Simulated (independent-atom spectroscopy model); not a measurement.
# PrAl₆Fe₆: electron backscattering and penetration

Material: PrAl₆Fe₆, density 5.59 g/cm³ (from a DFT-relaxed cell). Monte Carlo simulation with 6000 electron tracks, free-atom Dirac elastic cross sections and the Joy-Luo stopping power; no straggling, secondaries or channelling.

Beam tilt 60° from the normal.

```csv
beam (keV),backscatter coefficient,mean exit energy / beam energy,depth holding 99 % of tracks (nm),median deposition depth (nm),radius holding 90 % of exits (nm)
3,0.48,0.74,68,16,45
5,0.50,0.75,150,37,98
20,0.50,0.77,1500,390,930
```

Run: 0.86 s of CPU time on 1 thread of Intel(R) Xeon(R) Processor @ 2.60GHz (shared host), peak memory 0.87 GiB.
